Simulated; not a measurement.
BeO in space group P6_3mc (No. 186; Be on 2a, Be on 2b, O on 2a, O on 2b) under volume change, DFT-LDA with PAW potentials, shape and atoms relaxed at each volume.

```json
[
 {"V (Å³/atom)": "6.050", "E − E(relaxed) (meV/atom)": "45.1", "P (GPa)": "26.02", "gap on the k-mesh (eV)": "7.94"},
 {"V (Å³/atom)": "6.249", "E − E(relaxed) (meV/atom)": "19.1", "P (GPa)": "16.06", "gap on the k-mesh (eV)": "7.85"},
 {"V (Å³/atom)": "6.449", "E − E(relaxed) (meV/atom)": "4.6", "P (GPa)": "7.45", "gap on the k-mesh (eV)": "7.76"},
 {"V (Å³/atom)": "6.648", "E − E(relaxed) (meV/atom)": "0.0", "P (GPa)": "-0.02", "gap on the k-mesh (eV)": "7.68"},
 {"V (Å³/atom)": "6.848", "E − E(relaxed) (meV/atom)": "4.2", "P (GPa)": "-6.50", "gap on the k-mesh (eV)": "7.60"},
 {"V (Å³/atom)": "7.047", "E − E(relaxed) (meV/atom)": "15.8", "P (GPa)": "-12.13", "gap on the k-mesh (eV)": "7.30"},
 {"V (Å³/atom)": "7.246", "E − E(relaxed) (meV/atom)": "34.1", "P (GPa)": "-17.03", "gap on the k-mesh (eV)": "7.02"}
]
```

### Question
What does a third-order Birch–Murnaghan fit give for V₀, B₀ and B′?

### Answer
V₀ = 6.65 Å³/atom, B₀ = 232 GPa, B′ = 3.7.

The cell is a constructed one: a structure type filled with these elements. Its sites differ from those of the usual phase in this space group: another stacking or structure type. The cell was relaxed with LDA under the symmetry of its start; phonons on a q-mesh show no instability.

Potentials: the later of the program's two PAW sets.
